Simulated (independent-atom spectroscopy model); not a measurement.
Calculated for a thin film: kinematic factor at the mean atomic weight, Rutherford cross section in the laboratory frame with L'Ecuyer screening, area = atoms × cross section. Energy loss, isotope splitting and nuclear resonances are left out, resolution is ideal, and atoms about as light as the ion give no peak. Conditions: 0.3 MeV ¹H ions, scattering angle 120°.

**Question.** Which composition gives this spectrum?

```
energy (keV)  relative intensity
       255.8                 3.9
       263.0                0.97
       280.5                 3.5
       295.6               100.0
```

In this model the signal per atom, relative to the largest, is 0.0130 for the peak at 255.8, 0.0194 for the peak at 263.0, 0.0706 for the peak at 280.5, 1.00 for the peak at 295.6.

A. Na₂Sc₂TlF₈
B. NaScTl₂F₆
C. Na₂Sc₂Tl₄F₅
D. Na₂Sc₂Tl₃F₇

**Answer.** B. Assignments: 255.8 F, 263.0 Na, 280.5 Sc, 295.6 Tl. Intensity over signal per atom gives F 3.9/0.0130 ≈ 300, Na 0.97/0.0194 ≈ 50, Sc 3.5/0.0706 ≈ 50, Tl 100.0/1.00 ≈ 100, in the ratio 6 : 1 : 1 : 2.
